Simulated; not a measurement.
Ca4Bi2O:
Space group I4/mmm (No. 139); a = b = 4.7345 Å, c = 16.5164 Å, α = β = γ = 90.00°

```tsv
atom	site	symmetry	x	y	z
Ca	4e	4mm	0.0000	0.0000	0.3369
Ca	4c	mmm.	0.0000	0.5000	0.0000
Bi	4e	4mm	0.0000	0.0000	0.1405
O	2b	4/mmm	0.0000	0.0000	0.5000
```
(The calculation used a cell of 7 atoms; values per cell refer to that cell.)

Relaxed at zero pressure with r²SCAN in a plane-wave PAW code.

### Question
The volume is lowered by 3 % and shape and atoms relax at that volume. What pressure results, and how do the axes share the change?

### Answer
1.6 GPa; a -1.0 %, b -1.0 %, c -1.1 %; the energy rises by 4 meV/atom.

### Question
The gap sampled on the k-mesh is 1.19 eV before. And after?

### Answer
1.14 eV.

### Question
Give the new structure.

### Answer

Space group I4/mmm (No. 139); a = b = 4.689 Å, c = 16.332 Å, α = β = γ = 90.00°

```csv
atom,site,symmetry,x,y,z
Ca,4e,4mm,0.0000,0.0000,0.3367
Ca,4c,mmm.,0.0000,0.5000,0.0000
Bi,4e,4mm,0.0000,0.0000,0.1409
O,2b,4/mmm,0.0000,0.0000,0.5000
```

The phase is kept; no other phase was compared at this pressure.

The first step of the workflow began from a Materials Project structure, measured or hypothetical; the Crystallography Open Database copy checked does not list it. Whether it is the stable phase at ambient conditions was not checked. Symmetry was held in the r²SCAN relaxation; its stability against distortions is not shown here. Spin–orbit coupling is left out wherever it is not named.

Potentials: the later of the program's two PAW sets.
